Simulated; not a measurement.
The following input was run with an electronic-structure code.

```yaml
crystal:
  lattice:
    - [4.5071737147, 0.0, 0.0]
    - [-2.2535868574, 3.9033269362, 0.0]
    - [0.0, 0.0, 4.63998053]
  atoms:
    - { symbol: Sr, position: [0.0, 0.0, 0.0] }
    - { symbol: Sb, position: [0.7165870889, 0.33333333, 0.5] }
    - { symbol: Pt, position: [0.33333333, 0.66666667, 0.5] }
basis:
  ecutwfc: 420
kpoints:
  mp_grid: { grid: [9, 9, 8] }
hamiltonian:
  xc: pbe
scf:
  occupations: { method: gaussian, width: 0.1 }
output:
  forces: true
  stress: true
  eigenvalues: true
```

It can be run as
```bash
dft run input.yaml --threads 1 --pin off --backend cpu --events-out ev --progress --plain --runs-dir out  # memory cap (--max-ram) not shown
```

All numbers below come from DFT PBE, scalar-relativistic, plane waves, PAW.

Abridged output (iterations and final results):

```
SCF iter   1: F=—  HF=-22554.240836 eV  |F-HF|=—  |Δ(HF+E_count)|=         —  Δρ=3.59e-3  dr2=1.91e-2  ethr=1.77e-3  ⟨swp⟩=6.9  Hψ=27094  notcnv=0
SCF iter   2: F=—  HF=-22554.243009 eV  |F-HF|=—  |Δ(HF+E_count)|=   2.17e-3  Δρ=1.64e-3  dr2=2.86e-3  ethr=4.45e-5  ⟨swp⟩=2.0  Hψ=8251  notcnv=0
SCF iter   3: F=—  HF=-22554.242888 eV  |F-HF|=—  |Δ(HF+E_count)|=   1.22e-4  Δρ=9.68e-4  dr2=1.45e-3  ethr=6.65e-6  ⟨swp⟩=1.0  Hψ=5280  notcnv=0
SCF iter   4: F=—  HF=-22554.242690 eV  |F-HF|=—  |Δ(HF+E_count)|=   1.97e-4  Δρ=3.70e-4  dr2=2.15e-4  ethr=3.38e-6  ⟨swp⟩=2.0  Hψ=6852  notcnv=0
SCF iter   5: F=—  HF=-22554.242672 eV  |F-HF|=—  |Δ(HF+E_count)|=   1.82e-5  Δρ=1.06e-4  dr2=1.19e-5  ethr=4.99e-7  ⟨swp⟩=2.1  Hψ=7308  notcnv=0
SCF iter   6: F=—  HF=-22554.242664 eV  |F-HF|=—  |Δ(HF+E_count)|=   8.14e-6  Δρ=3.01e-5  dr2=8.72e-7  ethr=2.76e-8  ⟨swp⟩=2.0  Hψ=7535  notcnv=0
SCF iter   7: F=-22554.242664 eV  HF=-22554.242664 eV  |F-HF|=2.15e-8  |Δ(HF+E_count)|=   4.13e-7  Δρ=8.99e-6  dr2=7.94e-8  ethr=2.33e-10  ⟨swp⟩=5.9  Hψ=29543  notcnv=0
SCF 1 converged in 7 iterations: F = -22554.242664 eV  dr2 = 7.94e-8
SCF converged after 7 iterations
Free energy (F): -22554.242664 eV
Harris-Foulkes:  -22554.242664 eV  (|F-HF|=2.15e-8)
Internal energy: -22554.234714 eV  (E = F + TS)
E sigma→0 (E₀):  -22554.238689 eV
Entropy (-TS):   -0.007951 eV (-2.650 meV/atom)
Fermi energy:    11.113089 eV
--- Per-component energies (eV) ---
  E_band       = -549.164449
  E_kinetic    = 1094.725429
  E_local      = -4981.430969  (includes V_loc(G=0)·N_el)
  E_nonlocal   = 766.485529
  E_hartree    = 1982.080798
  E_xc         = -575.049964
  E_vxc        = -563.170243  (∫ρ·V_xc dr)
  E_paw        = -16727.484178  (= ΣΔE_a)
  E_vpaw       = -829.938881  (= ΣTr[D̂ρ^β])
  E_aug_tail   = 0.000197  (compensation charges beyond the density's cutoff)
  E_ewald      = -4113.561556
  E_smearing   = -0.007951  (= −TS)
--- Forces (eV/Å), atoms counted from 1 ---
  atom   1  Sr     0.37236896    -0.06757123     0.00000000
  atom   2  Sb    -2.78567353    -0.71144695     0.00000000
  atom   3  Pt     2.41339971     0.77898370     0.00000000
--- Stress (GPa, compression-positive) ---
        6.217343       4.859444       0.000000
        4.859444       4.393214       0.000000
        0.000000       0.000000       0.329583
  P = ⅓ Tr σ = 3.6467 GPa (36.467 kbar)
--- Band table (eV; the first three rows and the last of 205) ---
  k-point 0: bands = ["-86.7021", "-41.1744", "-40.9494", "-40.7859", "-24.0860", "-17.4262", "-17.3926", "-17.3910", "-17.3873", "-17.3807", "-6.0952", "-6.0922", "-6.0887", "0.6293", "6.7043", "6.7370", "8.1391", "8.4310", "8.7471", "10.1029", "11.9746", "12.2004", "12.6521", "13.4151", "15.5169", "15.8222"]
  k-point 1: bands = ["-86.7021", "-41.1744", "-40.9494", "-40.7859", "-24.0857", "-17.4261", "-17.3925", "-17.3911", "-17.3871", "-17.3808", "-6.1111", "-6.0906", "-6.0879", "0.6928", "6.6946", "6.7321", "8.0933", "8.4257", "8.7312", "9.7805", "12.0621", "12.3187", "12.7685", "13.7453", "14.9794", "15.5946"]
  k-point 2: bands = ["-86.7021", "-41.1744", "-40.9494", "-40.7859", "-24.0849", "-17.4259", "-17.3925", "-17.3913", "-17.3868", "-17.3810", "-6.1482", "-6.0876", "-6.0861", "0.8524", "6.6688", "6.7268", "7.8793", "8.4129", "8.6961", "9.3130", "12.2984", "12.6338", "13.1048", "14.3111", "14.5199", "15.2710"]
  k-point 204: bands = ["-86.7020", "-41.1754", "-40.9491", "-40.7860", "-24.0797", "-17.4311", "-17.3982", "-17.3917", "-17.3865", "-17.3807", "-6.1719", "-6.1508", "-6.1112", "1.7997", "6.1568", "7.1338", "7.7899", "8.6048", "8.7200", "9.1030", "9.9334", "10.2841", "11.9429", "15.0160", "15.9898", "16.3506"]
```

The calculation finished and met its thresholds.

Spin–orbit coupling is left out, which can shift energies with elements as heavy as these.

Run time: the PBE single point behind this (3 atoms in its input) took 75 s of wall time on one thread (processor not recorded). The program was a development build.
